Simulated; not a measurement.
With PBE in a plane-wave PAW code, CoO in the NiAs type structure (P6_3/mmc) relaxes to a = 2.815 Å, c = 5.382 Å. Co has 6 nearest neighbours from 2.11 Å (octahedral); O has 6 nearest neighbours from 2.11 Å (trigonal prismatic). Against the elements it lies at -0.58 eV/atom, with no fitted shifts.

Electronic character: metallic (no gap). The magnetic state found is antiferromagnetic.

The start of the workflow was typed in or built on a structure type; neither database checked (COD, Materials Project) lists it. It is not the phase usual at ambient conditions (space group No. 225). Symmetry was held in the PBE relaxation, as lowered by the spin order; whether a distortion lowers the energy is not shown. Magnetic state: antiferromagnetic, chosen from 3 collinear starts compared on coarse meshes (ties went to the first, and starts can fall back to one state), not a proven ground state. No Hubbard U is applied. The compound may be a true metal, but semilocal functionals without U, or a wrong spin order, can also close a gap. The references are the lowest solids computed at this level, not always the standard phases (solids in place of the gases).

Potentials: the earlier of the program's two PAW sets.
